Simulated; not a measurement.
Nb2AlB2:
Space group Cmmm (No. 65); a = 3.1454 Å, b = 11.6201 Å, c = 3.3106 Å, α = β = γ = 90.00°

| atom | site | symmetry | x | y | z |
|---|---|---|---|---|---|
| Al | 2a | mmm | 0.0000 | 0.0000 | 0.0000 |
| Nb | 4j | m2m | 0.5000 | 0.1420 | 0.5000 |
| B | 4i | m2m | 0.0000 | 0.2104 | 0.0000 |
(The calculation used a cell of 5 atoms; values per cell refer to that cell.)

Relaxed with r²SCAN.

**Question.** Tabulate the valence density and the electron localisation function along the shortest Al–B contact (2.45 Å), DFT-r²SCAN with PAW potentials.

**Answer.** 

| distance from Al (Å) | density (e/Å³) | ELF |
|---|---|---|
| 0.24 | 0.05 | 0.08 |
| 0.37 | 0.07 | -0.03 |
| 0.49 | 0.10 | 0.04 |
| 0.61 | 0.14 | 0.13 |
| 0.73 | 0.20 | 0.32 |
| 0.86 | 0.24 | 0.51 |
| 0.98 | 0.27 | 0.62 |
| 1.10 | 0.29 | 0.67 |
| 1.22 | 0.32 | 0.69 |
| 1.34 | 0.35 | 0.71 |
| 1.47 | 0.40 | 0.72 |
| 1.59 | 0.46 | 0.72 |
| 1.71 | 0.53 | 0.68 |
| 1.83 | 0.60 | 0.56 |
| 1.96 | 0.64 | 0.36 |
| 2.08 | 0.61 | 0.14 |
| 2.20 | 0.50 | 0.02 |

The density is the valence pseudo-density with augmentation charge, so density and ELF within about 1 Å of a nucleus are not all-electron values. ELF lies between 0 and 1 by definition; the slightly negative value at 0.37 Å is a numerical artefact.

The start of the workflow was typed in or built on a structure type; neither database checked (COD, Materials Project) lists it. Whether it is the stable phase at ambient conditions was not checked. Symmetry was held in the r²SCAN relaxation; its stability against distortions is not shown here. The run is not spin-polarised.

Potentials: the earlier of the program's two PAW sets. The files were generated under PBE; for other functionals the program regenerates the frozen cores, and for LDA and PBEsol the local potential too.
